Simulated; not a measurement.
In DFT-PBEsol with PAW potentials, AlN in the rock salt structure (Fm-3m) relaxes to a = 4.045 Å. N has 6 nearest neighbours from 2.02 Å (octahedral); Al has 6 nearest neighbours from 2.02 Å (octahedral). Against the elements it lies at -1.36 eV/atom, with no fitted shifts.

The Kohn–Sham gap is 4.55 eV (indirect). The valence maximum lies at Γ and the conduction minimum at X (3 equivalent valleys). HSE06 on the same cell gives 6.02 eV. The electron mass is 0.33, 0.33, 0.58 mₑ (principal values).

The bulk modulus is 263 GPa. The relaxed-ion elastic constants in GPa are C11 = 453, C12 = 168, C44 = 312. The elastic constants imply a Debye temperature near 1210 K. Perturbation theory gives ε∞ = 5.17. Letting the ions move raises it to ε0 = 18.4. Born charges are N -2.97, Al +2.97 e. The phonon dispersion is stable (no imaginary branch). Without the LO–TO term the highest mode at Γ lies at 463 cm⁻¹.

This is a known high-pressure phase of the composition, computed here at zero pressure and temperature. The PBEsol relaxation kept the symmetry of its start. The references are the lowest solids computed at this level, not always the standard phases (solids in place of the gases).

Potentials: the later of the program's two PAW sets.
